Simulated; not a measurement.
Th2Si3Ir: relax at fixed volume, BLYP (computed with an electronic-structure code, plane waves, PAW)

Command:

```bash
dft run input.yaml --threads 8 --pin off --max-ram 12288MiB --backend cpu --events-out ev --progress --plain --runs-dir out
```

Input file:

```yaml
crystal:
  lattice:
    - [-2.0905974587, 2.143378423, 7.2127943669]
    - [2.0905974587, -2.143378423, 7.2127943669]
    - [2.0905974587, 2.143378423, -7.2127943669]
  atoms:
    - { symbol: Ir, position: [0.1650668455, 0.6650668455, 0.5] }
    - { symbol: Si, position: [0.5831993672, 0.5831993672, 0.0] }
    - { symbol: Si, position: [0.3320586374, 0.8320586374, 0.5] }
    - { symbol: Si, position: [0.416699318, 0.416699318, 0.0] }
    - { symbol: Th, position: [0.7523457857, 0.2523457857, 0.5] }
    - { symbol: Th, position: [0.0006310561, 0.0006310561, 0.0] }
basis:
  ecutwfc: 420
  ecutrho_ratio: 4
kpoints:
  mp_grid: { grid: [8, 8, 8] }
hamiltonian:
  xc: blyp
scf:
  occupations: { method: gaussian, width: 0.05 }
output:
  forces: true
  stress: true
  eigenvalues: true
relax:
  f_tol: 0.04
  max_steps: 40
  cell: { stress_tol: 0.4, fix: [volume] }
```

Task: What does this run give?

Result: gap on the mesh zero (metallic on this mesh); pressure 1.0 GPa; final cell a = 7.781 Å, b = 7.781 Å, c = 7.781 Å, α = 148.66°, β = 148.04°, γ = 45.37°; this cell is a step in a search for zero pressure at this level, not its equilibrium.

Output (shortened):

```
Engine: dft, aarch64-unknown-linux-gnu
Crystal: 6 atoms, lattice volume = 129.280 Å³
Basis set: ecut = 420 eV, 2493 PW (Γ), FFT grids on a1+a3, a2+a3, a3, exchange–correlation on 60×60×108 points (8 copies of the dense FFT grid, shifted against one another)
Bands: 33, of which v1, the nominal top of the filled ones, is band 27 counted from 1 (26 counted from 0)
Symmetry: 4 space group operations
Space group: Imm2 (ITA 44), of the structure as read, at distance tolerance 5.1e-5 Å
k-points: 95 of 512 (time reversal used)
Initial wavefunctions: pseudopotential atomic-orbital guess
Functional: x = b88, c = lyp
[…]
  atom   4  Si     0.00000000     0.00000000    -0.01604326
  atom   5  Th     0.00000000     0.00000000     0.03221016
  atom   6  Th     0.00000000     0.00000000    -0.00880624
--- Stress (GPa, compression-positive) ---
        1.175343       0.000000       0.000000
        0.000000       0.882812       0.000000
        0.000000       0.000000       1.034141
  P = ⅓ Tr σ = 1.0308 GPa (10.308 kbar)
--- Relaxed structure (3 steps of the walk, 3 accepted, 1 SCFs on fresh bases) ---
  F+E_penalty+E_count = -40414.68574314 eV   max|allowed force component| = 3.221e-2 eV/Å   (the final SCF, on the basis selected at the relaxed cell)
  cell:  # Å, volume = 129.2804 Å³
    - [-2.1017802769410294, 2.142092271947784, 7.178725328218484]
    - [2.1017802769410294, -2.142092271947784, 7.178725328218484]
    - [2.1017802769410294, 2.142092271947784, -7.178725328218484]
  atoms:
    - { symbol: Ir, position: [0.16484285082382388, 0.6648428508238238, 0.5] }
    - { symbol: Si, position: [0.583591559756576, 0.583591559756576, 4.283202821755162e-19] }
    - { symbol: Si, position: [0.3317969839683155, 0.8317969839683153, 0.4999999999999999] }
    - { symbol: Si, position: [0.41620356531733455, 0.41620356531733455, -1.4007686925927358e-19] }
    - { symbol: Th, position: [0.7517513529450259, 0.25175135294502593, 0.5] }
    - { symbol: Th, position: [0.0018146970889237916, 0.0018146970889237923, 6.807027475940341e-19] }
```

Time: 27 s on 8 threads of Arm Neoverse V1 (shared host), peak memory 0.78 GiB.

Caveats: spin–orbit coupling is left out; the cell typed comes from this study's own search for zero pressure; the search started from a cell relaxed in this study with PBE, without a dispersion term; the structure was taken from the Materials Project database, whose cells are computed, and wasn't matched to a measured crystal.
